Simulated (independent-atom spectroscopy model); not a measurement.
Ion backscattering of EuIn₄Ni

Material: EuIn₄Ni, density 7.924 g/cm³ (from a DFT-relaxed cell). Simulated ion backscattering from a thin film (Rutherford cross sections with L'Ecuyer screening, mean atomic weights, no energy loss or resonances); ideal resolution, and atoms about as light as the ion give no peak.

Input settings:

```yaml
task: "rbs"
elements: ["Eu", "In", "Ni"]
counts: [1, 4, 1]
density: 7.924   # g/cm^3
ion: "H"
ion_energy: 0.1   # MeV
scattering_angle: 170   # deg
```

Conditions: 0.1 MeV ¹H ions, scattering angle 170°.

| energy (keV) | assignment | relative intensity | kinematic factor | cross section (b/sr) |
| --- | --- | --- | --- | --- |
| 93.4 | Ni | 8.6 | 0.9341 | 98.7 |
| 96.6 | In | 100.0 | 0.9658 | 288 |
| 97.4 | Eu | 39.7 | 0.9740 | 458 |

Q: How do the shares of the listed intensity compare with the atomic fractions?

A: In: 67.4 % of the intensity, 66.7 % of the atoms; Eu: 26.8 % of the intensity, 16.7 % of the atoms; Ni: 5.8 % of the intensity, 16.7 % of the atoms. The Rutherford cross section grows roughly as Z².
